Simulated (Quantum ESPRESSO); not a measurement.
```
Cs3InCl6
1.0
    0.00000     5.81550     5.81550
    5.81550     0.00000     5.81550
    5.81550     5.81550     0.00000
Cs In Cl
3 1 6
Direct
  0.75000   0.75000   0.75000
  0.25000   0.25000   0.25000
  0.50000   0.50000   0.50000
  0.00000   0.00000   0.00000
  0.78083   0.21917   0.21917
  0.21917   0.78083   0.78083
  0.21917   0.78083   0.21917
  0.78083   0.21917   0.78083
  0.21917   0.21917   0.78083
  0.78083   0.78083   0.21917
```
The cell comes from the Materials Project (a computed structure). It is Cs3InCl6 in Fm-3m; whether this form has been observed was not checked. Stability against distortions was not tested.

A lattice sum over point charges, one formal value an element (Cs +1, In +3, Cl -1), with no Sternheimer factor, costs far less than a self-consistent run. Taken along the main axis of each site's self-consistent tensor, it gives:

| site | V along that axis, point charges (a.u.) |
|---|---|
| Cl (atoms 5, 6, 7, 8, 9, 10) | 0.046 |

Task: How do the values of the PAW reconstruction of the field gradient on a scalar-relativistic PBE ground state (a modified build of Quantum ESPRESSO, JTH datasets) compare?

Result: 
```tsv
site	Vzz, PAW (a.u.)	PAW over point charges
Cl	1.138	25
```
  Cores are frozen. Against all-electron runs on small test molecules, this scheme's |Vzz| missed by −3 to −9 % on Cl.
